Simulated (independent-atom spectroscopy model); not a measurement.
X-ray reflectivity of SnO₂ / SiC

Model calculation of the specular X-ray reflectivity by Parratt recursion with Névot-Croce roughness and Henke factors; no beam divergence or background; θ is the grazing angle of incidence, not 2θ. Photon energy 10000 eV; layers from the top.

```csv
layer,density (g/cm³),thickness (nm),roughness of its top (nm)
SnO₂,6.08,36.7,0.38
SiC,3.21,substrate,0.26
```

| θ (°) | log₁₀ R |
| --- | --- |
| 0.07 | -0.01 |
| 0.09 | -0.02 |
| 0.11 | -0.02 |
| 0.13 | -0.03 |
| 0.15 | -0.03 |
| 0.17 | -0.04 |
| 0.19 | -0.05 |
| 0.21 | -0.06 |
| 0.23 | -0.08 |
| 0.25 | -0.12 |
| 0.27 | -0.27 |
| 0.29 | -0.78 |
| 0.31 | -0.80 |
| 0.33 | -1.39 |
| 0.35 | -1.23 |
| 0.37 | -1.29 |
| 0.39 | -1.82 |
| 0.41 | -1.81 |
| 0.43 | -1.61 |
| 0.45 | -1.84 |
| 0.47 | -2.36 |
| 0.49 | -2.14 |
| 0.51 | -1.98 |
| 0.53 | -2.18 |
| 0.55 | -2.69 |
| 0.57 | -2.54 |
| 0.59 | -2.30 |
| 0.61 | -2.40 |
| 0.63 | -2.85 |
| 0.65 | -2.98 |
| 0.67 | -2.63 |
| 0.69 | -2.59 |
| 0.71 | -2.90 |
| 0.73 | -3.35 |
| 0.75 | -3.03 |
| 0.77 | -2.82 |
| 0.79 | -2.95 |
| 0.81 | -3.41 |
| 0.83 | -3.51 |
| 0.85 | -3.12 |
| 0.87 | -3.06 |
| 0.89 | -3.33 |
| 0.91 | -3.83 |
| 0.93 | -3.55 |
| 0.95 | -3.27 |
| 0.97 | -3.33 |
| 0.99 | -3.72 |
| 1.01 | -4.06 |
| 1.03 | -3.62 |
| 1.05 | -3.45 |
| 1.07 | -3.61 |
| 1.09 | -4.12 |
| 1.11 | -4.13 |
| 1.13 | -3.72 |
| 1.15 | -3.65 |
| 1.17 | -3.92 |
| 1.19 | -4.48 |
| 1.21 | -4.17 |
| 1.23 | -3.84 |
| 1.25 | -3.87 |

The reflectivity stays below one half from 0.29° on. Away from its ends the grid shows 11 minima deeper than 0.02 in log₁₀ R, and log₁₀ R is -3.9 at 1.25°.
